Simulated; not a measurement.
## Two states of MnSe

```
CELL_PARAMETERS angstrom
2.82841 2.82841 0.00000
-2.82841 2.82841 0.00000
0.00000 0.00000 5.65681
ATOMIC_POSITIONS crystal
Mn 0.00000 0.00000 0.00000
Mn 0.50000 0.50000 0.50000
Se 0.00000 0.00000 0.50000
Se 0.50000 0.50000 0.00000
```

Level: r2SCAN; 500 eV; 6×6×4 Γ-centred mesh; fermi-dirac occupations (width 0.1 eV); the program, fixed geometry.

State A: Mn1 up, Mn2 down (collinear spin). State B: Mn1 up, Mn2 up (collinear spin).

Compare the two self-consistent states.

State A is lower by 3.1 meV an atom at zero smearing.

```json
{"state": "A", "free energy (meV/atom)": "0.0", "largest moment in a small sphere (μB)": "4.58", "net moment (μB/cell)": "0.00", "gap on mesh (eV)": "0.46", "pressure (GPa)": "-6.4", "largest force (eV/Å)": "0.00"}
{"state": "B", "free energy (meV/atom)": "2.9", "largest moment in a small sphere (μB)": "4.61", "net moment (μB/cell)": "10.00", "gap on mesh (eV)": "0.45", "pressure (GPa)": "-6.1", "largest force (eV/Å)": "0.00"}
```

Origin: a known structure type with other elements, at an estimated volume, so it need not be a known compound.

Run times: of two timed runs behind this (inputs of 4 atoms), the shorter needed 86 s of wall time and the longer 93 s, on one thread (processor not recorded). The program was a development build.
